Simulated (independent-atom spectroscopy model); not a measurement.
Cs₂CuSbCl₆: ion backscattering

Material: Cs₂CuSbCl₆, density 3.799 g/cm³ (from a DFT-relaxed cell). Simulated ion backscattering from a thin film (Rutherford cross sections with L'Ecuyer screening, mean atomic weights, no energy loss or resonances); ideal resolution, and atoms about as light as the ion give no peak.

Input settings:

```yaml
task: "rbs"
elements: ["Cs", "Cu", "Sb", "Cl"]
counts: [2, 1, 1, 6]
density: 3.799   # g/cm^3
ion: "H"
ion_energy: 0.3   # MeV
scattering_angle: 150   # deg
```

Conditions: 0.3 MeV ¹H ions, scattering angle 150°.

```csv
energy (keV),assignment,relative intensity,kinematic factor,cross section (b/sr)
269.8,Cl,29.4,0.8994,4.74
282.8,Cu,14.2,0.9426,13.7
290.9,Sb,43.1,0.9696,41.7
291.6,Cs,100.0,0.9721,48.3
```
